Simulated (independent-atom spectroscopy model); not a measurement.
Zr₂Ga: photoelectron survey

Material: Zr₂Ga, density 6.846 g/cm³ (from a cell in the Crystallography Open Database). Simulated without chemical shifts from Dirac-Slater cross sections, dipole angular factors and TPP-2M paths; analyser transmission is flat. The TPP-2M gap parameter is set to 0, which shortens the paths if the solid is an insulator. Listed are full shells bound by more than 14 eV, with kinetic energy above 150 eV and area above 1 % of the strongest (a doublet is listed only if both partners pass the cuts on binding and kinetic energy, and then whole if its stronger partner passes 1 %); Auger lines and the 2s levels of N, O and F are left out, and shallow levels are bands in real solids.

Input settings:

```yaml
task: "xps"
elements: ["Zr", "Ga"]
counts: [2, 1]
density: 6.846   # g/cm^3
photon_energy: 1486.7   # eV
source_analyser_angle: 54.7   # deg
valence_electrons: 11
tpp_gap_parameter: 0.0   # eV
```

Conditions: photon energy 1486.7 eV, 54.7° between source and analyser.

```
binding energy (eV)  assignment  relative intensity
               18.7       Ga 3d                12.6
               27.1    Zr 4p3/2                15.9
               28.5    Zr 4p1/2                 8.3
               50.6       Zr 4s                 8.4
              100.0    Ga 3p3/2                23.6
              103.5    Ga 3p1/2                12.2
              159.5       Ga 3s                12.3
              178.8    Zr 3d5/2                87.6
              181.1    Zr 3d3/2                60.3
              329.8    Zr 3p3/2               100.0
              343.5    Zr 3p1/2                50.9
              430.3       Zr 3s                38.7
             1116.4    Ga 2p3/2                91.2
             1143.2    Ga 2p1/2                44.8
             1299.0       Ga 2s                17.6
```
